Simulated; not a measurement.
**GaNi3C: computed property card**

GaNi3C:
```
GaNi3C
1.0
    3.73345     0.00000     0.00000
    0.00000     3.73345     0.00000
    0.00000     0.00000     3.73345
Ga C Ni
1 1 3
Direct
  0.00000   0.00000   0.00000
  0.50000   0.50000   0.50000
  0.00000   0.50000   0.50000
  0.50000   0.50000   0.00000
  0.50000   0.00000   0.50000
```

Space group Pm-3m (No. 221), anti-perovskite; conventional cell a = b = c = 3.733 Å, α = β = γ = 90.00°.

Method: the unnamed program at the PBEsol level (PAW). Structure relaxed to zero pressure with the same functional. Other levels are named where they apply.

**Cell and energy**

- Volume per atom = 10.41 Å³
- Density = 8.23 g/cm³
- Formation energy from the elements (no fitted shifts) = -12 kJ/mol of atoms

**Electronic structure**

- Electronic character: metallic (no gap)
- Density of states at the Fermi level: 0.45 states/eV per atom (mean over ±0.08 eV)
- Gap with spin–orbit coupling: none (metallic)

**Magnetism**

Magnetic order: non-magnetic (starting moments vanished)

**Mechanics**

Bulk modulus (Birch–Murnaghan fit): 222 GPa
Pressure derivative B′: 4.6
Elastic constants (relaxed ions, GPa): C11 = 398, C12 = 134, C44 = 46.2
Mechanical stability: stable (all eigenvalues of C positive)
Hill bulk and shear moduli: 222 and 71.4 GPa
Young's modulus: 194 GPa
Poisson's ratio: 0.35
Debye temperature from the elastic constants: 452 K

**Phonons**

- Highest zone-centre frequency: 646 cm^-1
- Zone-centre stability: no imaginary mode at Γ

The cell is a constructed one: a structure type filled with these elements; the Crystallography Open Database copy checked does not list it. Whether it is the stable phase at ambient conditions was not checked. The cell was relaxed with PBEsol under the symmetry of its start. The workflow began spin-polarised and lost its moments. As this level gives no gap, shear constants depend on the k-mesh and smearing (Fermi–Dirac, 0.1 eV here). As this level gives no gap, phonon frequencies hold no LO–TO term and depend on the k-mesh and smearing (Fermi–Dirac, 0.1 eV here). The references are the lowest solids computed at this level, not always the standard phases. Scalar-relativistic: spin–orbit coupling is off unless named, which matters more the heavier the elements.

Potentials: the earlier of the program's two PAW sets. The files were generated under PBE; for other functionals the program regenerates the frozen cores, and for LDA and PBEsol the local potential too.
